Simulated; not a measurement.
Pd:
```
CELL_PARAMETERS angstrom
      2.59711     0.00000     0.00000
     -1.29856     2.24916     0.00000
      0.00000     0.00000    26.00000
ATOMIC_POSITIONS crystal
  Pd 0.00000 0.00000 0.50000
```
The run is spin-polarised; directions of the spins, atom by atom: + (a small moment).
The layer is periodic in x and y and isolated along z.

Relaxed with r²SCAN+D4. Special points in fractions of this cell's reciprocal vectors: Γ (0.000, 0.000, 0.000); M (0.500, 0.000, 0.000); K (0.333, 0.333, 0.000).

**Question.** List the band energies nearest the Fermi level at these points for r²SCAN+D4 (plane waves, PAW).

**Answer.** In eV from the Fermi level; about four levels below and three above (degenerate sets whole), none deeper than 8.9 eV; … stands for higher levels left out; points with the same levels are listed once.

| k | below | above |
|---|---|---|
| Γ ↑ | -2.58 -2.58 -1.67 -0.09 -0.09 | 2.21 … |
| M ↑ | -5.10 -3.32 -0.70 -0.54 | 0.89 4.20 … |
| K ↑ | -2.61 -2.61 -2.34 -2.34 -0.55 | … |
| Γ ↓ | -5.23 -2.40 -2.40 -1.59 | 0.27 0.27 2.22 |
| M ↓ | -4.97 -3.04 -0.43 -0.36 | 1.10 4.21 … |
| K ↓ | -2.46 -2.46 -2.04 -2.04 -0.45 | … |

Space group P6/mmm (flat triangular-type). The layer was typed in or built on a layer type; whether it exists free-standing was not checked. It is flat by the symmetry kept. Symmetry was held in the r²SCAN+D4 relaxation; whether a distortion lowers the energy is not shown. Spin order of the final state: ferromagnetic, the only order run, not a proven ground state. The cell computed holds one magnetic atom, so no antiferromagnetic order was within reach. The moment is small and not settled: 0.23 μB per cell here (30×30 k-mesh, 0.1 eV Gaussian smearing), but 0.32 μB with an 18×18 mesh and 0.05 eV at nearly the same lattice constant, so the splitting between ↑ and ↓ levels is rough. Other orbital occupations within this spin state were not tried. The pairwise dispersion correction was not fitted to metals. Scalar-relativistic: spin–orbit coupling is off unless named, which matters more the heavier the elements.

Potentials: the later of the program's two PAW sets.
